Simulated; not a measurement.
Cu$_{3}$Pt (Cu3Au type)

```xyz
4
Lattice="3.7279 0.0000 0.0000 0.0000 3.7279 0.0000 0.0000 0.0000 3.7279" Properties=species:S:1:pos:R:3 pbc="T T T"
Cu     0.0000     1.8639     1.8639
Cu     1.8639     0.0000     1.8639
Cu     1.8639     1.8639     0.0000
Pt     0.0000     0.0000     0.0000
```

The relaxed cell is deformed in two ways at once: its volume V is scaled, and at that volume it is stretched along z (the c axis of the conventional cell) so that c/a changes. Fractional atomic positions are held.

Calculation: PBE (plane waves to 420 eV, PAW, scalar-relativistic). k mesh 13×13×13 (Γ-centred), Fermi-Dirac smearing 0.05 eV. Compression counts positive. With partly filled bands, the response to shear is sensitive to the k mesh, so small differences along c/a are uncertain. Cu3Pt is run without spin polarisation. Cu3Pt was relaxed with its symmetry unable to fall. Spin-orbit coupling is left out, though Pt is heavy.

At one point of the scan the stress tensor (GPa) is:

```
   -6.9      0.0      0.0
    0.0     -6.9      0.0
    0.0      0.0     -3.5
```

Q: Which point is it?
A) V/V₀ = 1.040, (c/a)/(c/a)₀ = 0.920
B) V/V₀ = 1.080, (c/a)/(c/a)₀ = 0.920
C) V/V₀ = 1.000, (c/a)/(c/a)₀ = 0.960
D) V/V₀ = 1.080, (c/a)/(c/a)₀ = 1.040

A: A, V/V₀ = 1.040, (c/a)/(c/a)₀ = 0.920

(Under strain, the slope of the energy per volume gives the stress and its curvature an elastic modulus.)
